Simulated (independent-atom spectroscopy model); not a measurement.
# GaNi₃: microprobe k-ratios

Material: GaNi₃, density 9.227 g/cm³ (from a DFT-relaxed cell). k-ratios are calculated against notional pure-element standards by Monte Carlo with 8000 tracks; absorption is included, secondary fluorescence is not, and H to Be give no line.

Input settings:

```yaml
task: "epma"
elements: ["Ga", "Ni"]
counts: [1, 3]
density: 9.227   # g/cm^3
beam_energy: 15.0   # keV
take_off_angle: 52.5   # deg
```

Beam 15 keV at normal incidence, take-off angle 52.5°.

| line | mass share (%) | k-ratio | k / mass fraction | escaping fraction | mean depth (nm) |
| --- | --- | --- | --- | --- | --- |
| Ga Lα | 28.4 | 0.117 | 0.41 | 0.33 | 190 |
| Ni Kα | 71.6 | 0.733 | 1.02 | 0.99 | 120 |

Run: 0.58 s of CPU time on 1 thread of Intel(R) Xeon(R) Processor @ 2.60GHz (shared host), peak memory 0.87 GiB. The time includes the standards where they had not yet been cached.
